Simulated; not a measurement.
GaAgSe2:
```xyz
8
Lattice="-2.9580 2.9580 5.5524 2.9580 -2.9580 5.5524 2.9580 2.9580 -5.5524" Properties=species:S:1:pos:R:3 pbc="T T T"
Ag     0.0000     0.0000     0.0000
Ag     0.0000     2.9580     2.7762
Ga     0.0000     0.0000     5.5524
Ga     2.9580     0.0000     2.7762
Se     1.6276     1.4790     1.3881
Se     1.4790     4.2884    -1.3881
Se     1.3304     1.4790     6.9405
Se     1.4790    -1.3304     4.1643
```

This is the PBEsol-relaxed structure. Cartesian axes are those of the cell as given.

All from plane-wave PAW PBEsol, unless another level is named. Estimate the Hill bulk and shear moduli.

60.5 and 18.5 GPa.

What about the elastic constants (relaxed ions, GPa)?

C11 = 79.2, C12 = 53.8, C13 = 52.2, C33 = 71.2, C44 = 23.2, C66 = 29.0.

Space group I-42d (chalcopyrite). Symmetry was held in the PBEsol relaxation. No spin polarisation was allowed.

Potentials: the later of the program's two PAW sets.
